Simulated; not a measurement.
A run. Input:

Input:
```yaml
crystal:
  lattice:
    - [3.3380008774, 0.0, 0.0]
    - [-1.6690004387, 2.8907935577, 0.0]
    - [0.0, 0.0, 5.5972720124]
  atoms:
    - { symbol: Sn, position: [0.3333333333, 0.6666666667, 0.75] }
    - { symbol: Sn, position: [0.6666666667, 0.3333333333, 0.25] }
kpoints:
  mp_grid: { grid: [14, 14, 8] }
hamiltonian:
  xc: r2scan
  pseudopotentials: { paw: { folder: ./paw }, kind: paw }
scf:
  occupations: { method: gaussian, width: 0.1 }
relax:
  f_tol: 0.002
  max_steps: 60
  cell: { stress_tol: 0.008 }
output: { eigenvalues: true }
```

Output (shortened):

```
Pseudopotential: Sn, paw, valence charge 14
Functional definition: r2SCAN
Crystal: 2 atoms, lattice volume = 54.011 Å³
Basis set: ecut = 500 eV, 1353 PW (Γ), exchange–correlation on 100×100×180 points (64 copies of the dense FFT grid, shifted against one another)
Bands: 18, of which v1, the nominal top of the filled ones, is band 14 counted from 1 (13 counted from 0)
Symmetry: 24 space group operations
Space group: P63/mmc (ITA 194), of the structure as read, at distance tolerance 3.8e-5 Å
k-points: 120 of 1568
iter 1 solved again at ethr=2.13e-4 eV; its pass at ethr=3.10e-3 eV (dr2=5.96e-2 eV) is discarded
SCF iter   1: F=—  HF=-12076.917215 eV  |F-HF|=—  |Δ(HF+E_count)|=         —  Δρ=1.03e-2  dr2=6.09e-2  dr2_τ=2.88e-4  ethr=2.13e-4  ⟨swp⟩=1.0  Hψ=14104  notcnv=0
preconditioner: auto → Kerker (q_TF=auto, 2.445 Å⁻¹)
SCF iter   2: F=—  HF=-12076.930038 eV  |F-HF|=—  |Δ(HF+E_count)|=   1.28e-2  Δρ=7.19e-3  dr2=2.86e-2  dr2_τ=3.02e-4  ethr=2.13e-4  ⟨swp⟩=2.0  Hψ=2631  notcnv=0
SCF iter   3: F=—  HF=-12076.939439 eV  |F-HF|=—  |Δ(HF+E_count)|=   9.40e-3  Δρ=1.20e-3  dr2=9.25e-4  dr2_τ=1.69e-5  ethr=1.02e-4  ⟨swp⟩=3.0  Hψ=4087  notcnv=0
SCF iter   4: F=—  HF=-12076.940360 eV  |F-HF|=—  |Δ(HF+E_count)|=   9.21e-4  Δρ=4.35e-4  dr2=6.52e-5  dr2_τ=1.48e-6  ethr=3.30e-6  ⟨swp⟩=2.8  Hψ=3811  notcnv=0
SCF iter   5: F=—  HF=-12076.940603 eV  |F-HF|=—  |Δ(HF+E_count)|=   2.43e-4  Δρ=7.05e-5  dr2=2.83e-6  dr2_τ=3.01e-8  ethr=2.33e-7  ⟨swp⟩=2.0  Hψ=3843  notcnv=0
SCF iter   6: F=—  HF=-12076.940607 eV  |F-HF|=—  |Δ(HF+E_count)|=   3.75e-6  Δρ=1.89e-5  dr2=2.54e-7  dr2_τ=2.13e-9  ethr=1.01e-8  ⟨swp⟩=2.0  Hψ=2642  notcnv=0
SCF iter   7: F=-12076.940607 eV  HF=-12076.940607 eV  |F-HF|=3.50e-8  |Δ(HF+E_count)|=   2.46e-7  Δρ=5.93e-6  dr2=1.43e-8  dr2_τ=9.23e-11  ethr=3.57e-10  ⟨swp⟩=6.7  Hψ=10303  notcnv=0
SCF 1 converged in 7 iterations: F = -12076.940607 eV  dr2 = 1.43e-8
relax step   1: F+E_penalty+E_count = -12076.94060727 eV  Δ(F+E_penalty+E_count) = +0.000e0 eV  max|allowed force component| = 1.434e-16 eV/Å  Δτ_max = 0.0000 Å  P = +0.030 GPa  Ω = 54.011 Å³  (7 SCF iters, dr2 threshold 1.00e-7 eV, accepted)
Crystal: 2 atoms, lattice volume = 54.048 Å³
iter 1 solved again at ethr=1.90e-6 eV; its pass at ethr=3.10e-3 eV (dr2=5.33e-4 eV) is discarded
SCF iter   1: F=—  HF=-12076.941908 eV  |F-HF|=—  |Δ(HF+E_count)|=         —  Δρ=6.71e-4  dr2=4.25e-4  dr2_τ=9.10e-4  ethr=1.90e-6  ⟨swp⟩=2.1  Hψ=13963  notcnv=0
preconditioner: auto → Kerker (q_TF=auto, 2.445 Å⁻¹)
SCF iter   2: F=—  HF=-12076.944995 eV  |F-HF|=—  |Δ(HF+E_count)|=   3.09e-3  Δρ=2.73e-4  dr2=5.86e-5  dr2_τ=4.19e-7  ethr=1.52e-6  ⟨swp⟩=2.9  Hψ=4285  notcnv=0
SCF iter   3: F=—  HF=-12076.945010 eV  |F-HF|=—  |Δ(HF+E_count)|=   1.43e-5  Δρ=1.50e-4  dr2=2.02e-5  dr2_τ=1.25e-7  ethr=2.09e-7  ⟨swp⟩=1.6  Hψ=2249  notcnv=0
SCF iter   4: F=—  HF=-12076.945012 eV  |F-HF|=—  |Δ(HF+E_count)|=   1.98e-6  Δρ=4.04e-5  dr2=1.21e-6  dr2_τ=6.22e-9  ethr=7.21e-8  ⟨swp⟩=2.0  Hψ=2618  notcnv=0
SCF iter   5: F=—  HF=-12076.945012 eV  |F-HF|=—  |Δ(HF+E_count)|=   3.11e-7  Δρ=1.87e-5  dr2=3.10e-7  dr2_τ=1.23e-9  ethr=7.14e-10  ⟨swp⟩=6.9  Hψ=10292  notcnv=0
SCF iter   6: F=-12076.945012 eV  HF=-12076.945012 eV  |F-HF|=1.03e-8  |Δ(HF+E_count)|=   1.13e-8  Δρ=9.67e-6  dr2=8.29e-8  dr2_τ=3.45e-10  ethr=7.14e-10  ⟨swp⟩=4.0  Hψ=6460  notcnv=0
SCF 2 converged in 6 iterations: F = -12076.945012 eV  dr2 = 8.29e-8
relax step   2: F+E_penalty+E_count = -12076.94501204 eV  Δ(F+E_penalty+E_count) = -4.405e-3 eV  max|allowed force component| = 1.342e-16 eV/Å  Δτ_max = 0.0000 Å  P = -0.028 GPa  Ω = 54.048 Å³  energy of the carried Pulay correction = -1.192e-6 eV  (6 SCF …
Crystal: 2 atoms, lattice volume = 53.995 Å³
Basis set: ecut = 500 eV, 1329 PW (Γ), exchange–correlation on 100×100×180 points (64 copies of the dense FFT grid, shifted against one another)
iter 1 solved again at ethr=3.71e-8 eV; its pass at ethr=3.10e-3 eV (dr2=1.04e-5 eV) is discarded
SCF iter   1: F=—  HF=-12076.944978 eV  |F-HF|=—  |Δ(HF+E_count)|=         —  Δρ=1.23e-4  dr2=1.42e-5  dr2_τ=2.61e-5  ethr=3.71e-8  ⟨swp⟩=3.0  Hψ=14015  notcnv=0
preconditioner: auto → Kerker (q_TF=auto, 2.445 Å⁻¹)
SCF iter   2: F=—  HF=-12076.945064 eV  |F-HF|=—  |Δ(HF+E_count)|=   8.60e-5  Δρ=5.67e-5  dr2=2.80e-6  dr2_τ=1.16e-8  ethr=3.71e-8  ⟨swp⟩=2.9  Hψ=4248  notcnv=0
SCF iter   3: F=—  HF=-12076.945064 eV  |F-HF|=—  |Δ(HF+E_count)|=   2.35e-7  Δρ=2.89e-5  dr2=7.91e-7  dr2_τ=4.97e-9  ethr=9.99e-9  ⟨swp⟩=1.6  Hψ=2229  notcnv=0
SCF iter   4: F=—  HF=-12076.945064 eV  |F-HF|=—  |Δ(HF+E_count)|=   1.48e-8  Δρ=9.05e-6  dr2=6.70e-8  dr2_τ=4.06e-10  ethr=2.83e-9  ⟨swp⟩=2.0  Hψ=2443  notcnv=0
SCF iter   5: F=-12076.945064 eV  HF=-12076.945064 eV  |F-HF|=3.51e-10  |Δ(HF+E_count)|=   1.15e-8  Δρ=3.79e-6  dr2=1.17e-8  dr2_τ=5.63e-11  ethr=1.38e-10  ⟨swp⟩=4.5  Hψ=6609  notcnv=0
SCF 3 converged in 5 iterations: F = -12076.945064 eV  dr2 = 1.17e-8
relax step   3: F+E_penalty+E_count = -12076.94506382 eV  Δ(F+E_penalty+E_count) = -5.178e-5 eV  max|allowed force component| = 1.735e-16 eV/Å  Δτ_max = 0.0000 Å  P = +0.033 GPa  Ω = 53.995 Å³  energy of the carried Pulay correction = +2.838e-7 eV  (5 SCF …
Crystal: 2 atoms, lattice volume = 54.026 Å³
iter 1 solved again at ethr=1.67e-9 eV; its pass at ethr=3.10e-3 eV (dr2=4.68e-7 eV) is discarded
SCF iter   1: F=—  HF=-12076.945062 eV  |F-HF|=—  |Δ(HF+E_count)|=         —  Δρ=2.45e-5  dr2=5.32e-7  dr2_τ=2.35e-6  ethr=1.67e-9  ⟨swp⟩=3.0  Hψ=14184  notcnv=0
preconditioner: auto → Kerker (q_TF=auto, 2.445 Å⁻¹)
SCF iter   2: F=—  HF=-12076.945072 eV  |F-HF|=—  |Δ(HF+E_count)|=   1.01e-5  Δρ=1.25e-5  dr2=1.05e-7  dr2_τ=5.88e-10  ethr=1.67e-9  ⟨swp⟩=2.1  Hψ=3860  notcnv=0
SCF iter   3: F=—  HF=-12076.945072 eV  |F-HF|=—  |Δ(HF+E_count)|=   3.36e-8  Δρ=5.86e-6  dr2=2.72e-8  dr2_τ=3.66e-10  ethr=3.74e-10  ⟨swp⟩=2.0  Hψ=2629  notcnv=0
SCF iter   4: F=-12076.945072 eV  HF=-12076.945072 eV  |F-HF|=4.07e-10  |Δ(HF+E_count)|=   4.77e-9  Δρ=2.15e-6  dr2=3.95e-9  dr2_τ=3.95e-11  ethr=3.09e-11  ⟨swp⟩=4.9  Hψ=6679  notcnv=0
SCF 4 converged in 4 iterations: F = -12076.945072 eV  dr2 = 3.95e-9
relax step   4: F+E_penalty+E_count = -12076.94507240 eV  Δ(F+E_penalty+E_count) = -8.579e-6 eV  max|allowed force component| = 2.105e-16 eV/Å  Δτ_max = 0.0000 Å  P = +0.000 GPa  Ω = 54.026 Å³  energy of the carried Pulay correction = -5.834e-7 eV  (4 SCF …
Crystal: 2 atoms, lattice volume = 54.026 Å³
iter 1 solved again at ethr=2.39e-7 eV; its pass at ethr=3.10e-3 eV (dr2=6.69e-5 eV) is discarded
SCF iter   1: F=—  HF=-12076.945058 eV  |F-HF|=—  |Δ(HF+E_count)|=         —  Δρ=4.34e-5  dr2=2.06e-8  dr2_τ=1.79e-9  ethr=2.39e-7  ⟨swp⟩=3.6  Hψ=17666  notcnv=0
preconditioner: auto → Kerker (q_TF=auto, 2.445 Å⁻¹)
SCF iter   2: F=—  HF=-12076.945069 eV  |F-HF|=—  |Δ(HF+E_count)|=   1.17e-5  Δρ=2.20e-5  dr2=6.41e-9  dr2_τ=4.26e-8  ethr=7.36e-11  ⟨swp⟩=2.6  Hψ=3943  notcnv=0
SCF iter   3: F=—  HF=-12076.945074 eV  |F-HF|=—  |Δ(HF+E_count)|=   4.59e-6  Δρ=9.05e-7  dr2=5.35e-10  dr2_τ=1.74e-11  ethr=2.29e-11  ⟨swp⟩=2.0  Hψ=3836  notcnv=0
SCF iter   4: F=—  HF=-12076.945074 eV  |F-HF|=—  |Δ(HF+E_count)|=  1.40e-10  Δρ=4.78e-7  dr2=1.51e-10  dr2_τ=6.20e-12  ethr=1.91e-12  ⟨swp⟩=2.8  Hψ=3835  notcnv=0
SCF iter   5: F=—  HF=-12076.945074 eV  |F-HF|=—  |Δ(HF+E_count)|=  5.49e-10  Δρ=1.43e-7  dr2=6.01e-12  dr2_τ=9.15e-13  ethr=5.41e-13 (applied; sched 1.00e-12)  ⟨swp⟩=2.0  Hψ=2634  notcnv=0
SCF iter   6: F=-12076.945074 eV  HF=-12076.945074 eV  |F-HF|=1.82e-12  |Δ(HF+E_count)|=  2.00e-11  Δρ=1.49e-8  dr2=7.44e-14  dr2_τ=2.83e-15  ethr=1.00e-12  ⟨swp⟩=4.0  Hψ=10233  notcnv=0
SCF 5 converged in 6 iterations: F = -12076.945074 eV  dr2 = 7.44e-14
relax step   5: F+E_penalty+E_count = -12076.94507407 eV  Δ(F+E_penalty+E_count) = -1.668e-6 eV  max|allowed force component| = 2.105e-16 eV/Å  Δτ_max = 0.0000 Å  P = +0.001 GPa  Ω = 54.026 Å³  stress off target by 2.28e-3 GPa  SCF on the basis re-selected at …
basis re-selected at this cell: Δ(F+E_penalty+E_count) = -1.668e-6 eV, ΔP = +0.000 GPa vs the last step
the relaxation is at rest under the 24 symmetry operations that the run kept from its start: a minimum is not shown …
SCF converged after 6 iterations
Free energy (F): -12076.945074 eV
Harris-Foulkes:  -12076.945074 eV  (|F-HF|=1.82e-12)
Internal energy: -12076.941738 eV  (E = F + TS)
E sigma→0 (E₀):  -12076.943406 eV
Entropy (-TS):   -0.003336 eV (-1.668 meV/atom)
Fermi energy:    10.940822 eV
--- Per-component energies (eV) ---
  E_band       = -175.751482
  E_kinetic    = 332.139091
  E_local      = -1958.554457  (includes V_loc(G=0)·N_el)
  E_nonlocal   = 289.203702
  E_hartree    = 992.320384
  E_xc         = -229.821821
  E_vxc        = -169.711594  (∫ρ·V_xc dr)
  E_paw        = -8787.874971  (= ΣΔE_a)
  E_vpaw       = -664.854353  (= ΣTr[D̂ρ^β])
  E_aug_tail   = 0.000192  (compensation charges beyond the density's cutoff)
  E_vtau       = 11.385165  (kinetic-family band-sum trace: ∫τ·v_τ [+ j·A + Jᵃ·Aᵃ] dr)
  E_ewald      = -2715.824501
  E_core_change = 1.470642  (= ΣΔE_core)
  E_smearing   = -0.003336  (= −TS)
  E_closure    = 0.000000  (closes the sum)
  Σ components = -12076.945074   (vs F -12076.945074, Δ=0.00e0)
  [band-id]    e_kinetic+e_local+e_nonlocal+2·e_hartree+e_vxc+e_vpaw+e_augmentation_tail+e_vtau = -175.751485   (vs E_band -175.751482, Δ=-2.90e-6)
--- Forces (eV/Å), atoms counted from 1 ---
  atom   1  Sn     0.00000000     0.00000000     0.00000000
  atom   2  Sn     0.00000000     0.00000000     0.00000000
  max |Σ_I F_I| component: 4.63e-17 eV/Å
--- Stress (GPa, compression-positive) ---
        0.001962       0.000000       0.000000
        0.000000       0.001962       0.000000
        0.000000       0.000000      -0.002282
  P = ⅓ Tr σ = 0.0005 GPa (0.005 kbar)
--- Band table (eV; the first three rows and the last of 120) ---
  k-point 0: bands = ["-11.3405", "-11.3283", "-11.3207", "-11.3207", "-11.3110", "-11.3110", "-11.2485", "-11.2485", "-11.1650", "-11.1650", "-0.7706", "3.4080", "5.9521", "17.7191", "17.7191", "18.3690", "19.4564", "19.4564"]
  k-point 1: bands = ["-11.3397", "-11.3285", "-11.3221", "-11.3221", "-11.3123", "-11.3123", "-11.2436", "-11.2436", "-11.1673", "-11.1673", "-0.6907", "2.9145", "6.6081", "17.3091", "17.7833", "17.7833", "19.4048", "19.4048"]
  k-point 2: bands = ["-11.3378", "-11.3292", "-11.3244", "-11.3244", "-11.3157", "-11.3157", "-11.2311", "-11.2311", "-11.1739", "-11.1739", "-0.4512", "2.0439", "7.9643", "15.3814", "17.9696", "17.9696", "19.2403", "19.2403"]
  k-point 119: bands = ["-11.3272", "-11.3272", "-11.2707", "-11.2707", "-11.2549", "-11.2549", "-11.2151", "-11.2151", "-11.1586", "-11.1586", "5.7391", "5.7391", "7.8035", "7.8035", "9.2905", "9.2905", "15.8624", "15.8624"]
--- Relaxed structure (4 steps of the walk, 4 accepted, 1 SCFs on fresh bases) ---
  F+E_penalty+E_count = -12076.94507407 eV   max|allowed force component| = 2.105e-16 eV/Å   (the final SCF, on the basis selected at the relaxed cell)
  cell:  # Å, volume = 54.0262 Å³
    - [3.3148009049144562, 0.0, 0.0]
    - [-1.6574004524572281, 2.870701792143565, 0.0]
    - [0.0, 0.0, 5.677519510963096]
  atoms:
    - { symbol: Sn, position: [0.3333333333333333, 0.6666666666666666, 0.7499999999999999] }
    - { symbol: Sn, position: [0.6666666666666666, 0.3333333333333333, 0.24999999999999997] }
```

Cost: about 50 core-seconds (a rough figure) on shared cores.

Space group P6_3/mmc (hcp (Mg type)). The start of the workflow was typed in or built on a structure type; neither database checked (COD, Materials Project) lists it. It is not the phase usual at ambient conditions (space group No. 141). The cell was relaxed with r²SCAN under the symmetry of its start; its stability against distortions is not shown here. Spin–orbit coupling is left out wherever it is not named.

Potentials: the earlier of the program's two PAW sets. The files were generated under PBE; for other functionals the program regenerates the frozen cores, and for LDA and PBEsol the local potential too.

The program is a plane-wave DFT code.
